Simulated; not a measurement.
Crystals of one structure type (rutile), relaxed and computed with DFT-PBEsol with PAW potentials.

| crystal | a (Å) | V (Å³/atom) | gap (eV) | spin order and moments (μB) | ΔH_f (eV/atom) | B₀ by P(V) fit (GPa) |
|---|---|---|---|---|---|---|
| SiO2 | 4.195 | 7.85 | 5.35 | not spin-polarised | -2.74 | 278 |
| VO2 | 4.536 | 9.61 | none | ferromagnetic; net 0.33 per atom; largest site about 1.1 | -2.39 | 243 |
| CrO2 | 4.392 | 9.29 | none | ferromagnetic; net 0.67 per atom; largest site about 2.1 | -1.93 | 253 |
| NbO2 | 4.926 | 11.65 | none | not spin-polarised | -2.55 | 250 |
| IrO2 | 4.471 | 10.51 | none | not spin-polarised | -0.84 | 290 |

Spin orders computed, not proven ground states: VO2, rutile ferromagnetic; CrO2, rutile ferromagnetic. Not the usual ambient phase: SiO2, rutile; VO2, rutile. Relaxed far from the usual cell of the phase: NbO2, rutile. All cells were relaxed under the symmetry of their starts (and spin orders); stability against distortions was not tested throughout. Rows with no word on spin ran without spin polarisation. No Hubbard U is applied. Scalar-relativistic: spin–orbit coupling is off unless named, which matters more the heavier the elements.

Potentials: the later of the program's two PAW sets.

Formation energies count from the lowest solids of the elements computed at the same level, not from gases.
